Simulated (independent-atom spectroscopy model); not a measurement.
# SmO: X-ray fluorescence

Material: SmO, density 8.672 g/cm³ (from a cell in the Crystallography Open Database). Calculated with the Sherman equation for a thick sample under monochromatic light: primary fluorescence only, ideal detector. Only a fixed set of main lines is modelled (Kα, Kβ; from Sc Lℓ, Lη, Lα, Lβ1-4,6,15, Lγ1-3; from Gd Mα and Mβ, which are rough), and Siegbahn partners within 80 eV are merged at their weighted mean. Lines under 1 keV or 0.3 % are left out.

Conditions: 15 keV photons, incidence 45°, take-off 45° from the surface.

| energy (keV) | assignment | relative intensity | depth (μm) |
| --- | --- | --- | --- |
| 4.993 | Sm Lℓ | 3.2 | 2.1 |
| 5.589 | Sm Lη | 1.5 | 2.6 |
| 5.633 | Sm Lα1,2 | 100.0 | 2.7 |
| 6.196 | Sm Lβ4 | 11.6 | 3.2 |
| 6.206 | Sm Lβ1 | 71.0 | 3.2 |
| 6.317 | Sm Lβ3 | 17.5 | 3.3 |
| 6.370 | Sm Lβ6 | 1.2 | 3.3 |
| 6.587 | Sm Lβ2,15 | 22.1 | 3.5 |
| 7.183 | Sm Lγ1 | 7.6 | 2.0 |
| 7.482 | Sm Lγ2,3 | 3.6 | 1.7 |

The depth is the 1/e sampling depth of each line in this geometry.

No peak is listed for O: its lines are not excited, lie outside the range or fall under the cut.
